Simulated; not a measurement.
SnTe2 (R-3m), relaxed and computed with several functionals (plane waves, PAW).

| functional | a (Å) | c (Å) | V (Å³/atom) | ΔH_f (eV/atom) |
|---|---|---|---|---|
| PBE+D3(BJ) | 4.139 | 18.489 | 30.48 | -0.10 |
| LDA | 4.100 | 18.277 | 29.56 | -0.10 |
| r²SCAN+D4 | 4.167 | 19.210 | 32.09 | -0.13 |

Constructed cells (a structure type filled with these elements, in neither database checked): SnTe2, R-3m (Sn on 3a, Te on 6c). Weakly bound layers, chains or molecules computed without a dispersion correction, so cells and soft constants are ill determined: SnTe2, R-3m (Sn on 3a, Te on 6c) with LDA. All cells were relaxed under the symmetry of their starts (and spin orders); stability against distortions was not tested throughout. Spin–orbit coupling is left out wherever it is not named.

Potentials: the earlier of the program's two PAW sets. The files were generated under PBE; for other functionals the program regenerates the frozen cores, and for LDA and PBEsol the local potential too.

The program is a plane-wave DFT code.

Formation energies count from the lowest solids of the elements computed at the same level, not from gases.
